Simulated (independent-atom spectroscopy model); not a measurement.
Simulated ion backscattering from a thin film (Rutherford cross sections with L'Ecuyer screening, mean atomic weights, no energy loss or resonances); ideal resolution, and atoms about as light as the ion give no peak. Conditions: 2 MeV ⁴He ions, scattering angle 150°.

Question: Which composition gives this spectrum?

| energy (keV) | relative intensity |
| --- | --- |
| 1170 | 5.9 |
| 1778 | 64.9 |
| 1796 | 100.0 |

In this model the signal per atom, relative to the largest, is 0.0588 for the peak at 1170, 0.865 for the peak at 1778, 1.00 for the peak at 1796.

A. La₄Si₄I₃
B. LaSiI
C. La₄SiI₅
D. La₃SiI₃

Answer: A. Assignments: 1170 Si, 1778 I, 1796 La. Intensity over signal per atom gives Si 5.9/0.0588 ≈ 100, I 64.9/0.865 ≈ 75, La 100.0/1.00 ≈ 100, in the ratio 4 : 3 : 4.
